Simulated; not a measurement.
# A decomposition energy, worked out: TePb3Se2

Theory: DFT PBE, scalar-relativistic, plane waves, PAW. Settings: cutoff 420 eV, Γ-centred meshes spaced at most about 0.3 Å⁻¹ (2π included), Gaussian smearing. No spin polarisation.

The zero of energy is the elements' standard structures at the same level; no fitted shifts are applied.

All energies are static (0 K, no zero-point motion). Spin–orbit coupling, which can matter for Pb and Te, is left out. The reference forms of Se and Te are held partly by dispersion forces, which this level lacks.

A trial structure of TePb3Se2 (reached from: Te and Se ordered on rock salt sites; relaxed: space group I4/mmm (No. 139), a = 4.492 Å, c = 18.992 Å) has a formation energy of -0.491 eV/atom. At its composition the lowest mixture among the elements and 6 reference phases computed alike (others may be missing) consists of these:

| phase | source | ΔE_f (eV/atom) |
| --- | --- | --- |
| PbSe (Fm-3m) | Materials Project | -0.565 |
| TePb (Fm-3m) | textbook type | -0.408 |

Question: Write the balanced decomposition and find its energy per atom, per formula unit and per mole of formula units.

Answer: Balancing Te, Pb and Se gives TePb3Se2 → 2 PbSe + TePb. The left side holds 6 atoms, and the products take 4/6 (PbSe) and 2/6 (TePb) of them. The mixture therefore lies at 4/6 × (-0.565) + 2/6 × (-0.408) = -0.513 eV/atom. The reaction energy is -0.513 − (-0.491) = -0.022 eV/atom. Times 6 atoms that is -0.132 eV per TePb3Se2, and times 96.485 it is -13 kJ per mole of TePb3Se2. Decomposition is downhill, so the trial structure is unstable against this mixture. A margin this small is within the errors of the functional.
